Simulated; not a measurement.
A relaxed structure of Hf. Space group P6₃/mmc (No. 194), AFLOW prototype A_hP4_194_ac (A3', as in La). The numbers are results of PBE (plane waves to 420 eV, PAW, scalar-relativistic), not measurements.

```cif
data_Hf4
_chemical_formula_sum 'Hf4'
_space_group_name_H-M_alt 'P63/mmc'
_space_group_IT_number 194
_space_group_name_Hall '-P 6c 2c'
_cell_length_a 3.20189
_cell_length_b 3.20189
_cell_length_c 10.21609
_cell_angle_alpha 90.000
_cell_angle_beta 90.000
_cell_angle_gamma 120.000
loop_
_atom_site_label
_atom_site_type_symbol
_atom_site_symmetry_multiplicity
_atom_site_Wyckoff_symbol
_atom_site_fract_x
_atom_site_fract_y
_atom_site_fract_z
_atom_site_occupancy
Hf1 Hf 2 a 0.00000 0.00000 0.00000 1
Hf2 Hf 2 c 0.33333 0.66667 0.25000 1
```

| Item | Result |
|---|---|
| Volume per atom | 22.68 Å³ |
| Band gap | zero (metallic) |
| Density of states at the Fermi level | about 1.2 states/eV/atom (0.05 eV Fermi–Dirac broadening, 17×17×5 k-mesh) |
| Shortest distances | Hf–Hf 3.15 Å |
| k-mesh | 17×17×5 |

Band energies at high-symmetry points (eV from the Fermi level; labels of this space group; no spin-orbit coupling), from −5 eV up to 1.2 eV:

```
point                                                              energies
-----  --------------------------------------------------------------------
Γ                                  -3.60 0.17 0.21 0.63 1.03 1.03 1.14 1.14
M                 -3.62 -3.37 -2.69 -2.55 -1.60 -1.49 -1.19 -0.15 0.07 0.94
K      -1.70 -1.65 -1.65 -1.63 -1.63 -1.63 -1.31 -1.31 -0.16 0.05 0.05 0.44
A                                           -3.98 -3.98 0.13 0.13 1.02 1.02
L                 -3.28 -3.28 -2.93 -2.93 -1.81 -1.81 -0.27 -0.27 0.85 0.85
H       -1.82 -1.82 -1.67 -1.67 -1.47 -1.47 -1.31 -1.31 0.11 0.11 0.11 0.11
```

No spin polarisation in the result.

The run could not lose the symmetry of its start: the end is stationary, and may be a saddle point rather than a minimum.

All atoms sit on sites fixed by symmetry, so only the cell could relax.

The relaxed structure here is a generated cell of Hf: the first start was made by placing the elements on the sites of a structure type, and the end was not matched to a known phase here, so it may be hypothetical. A known form of Hf has the same space group; whether the sites agree was not checked.
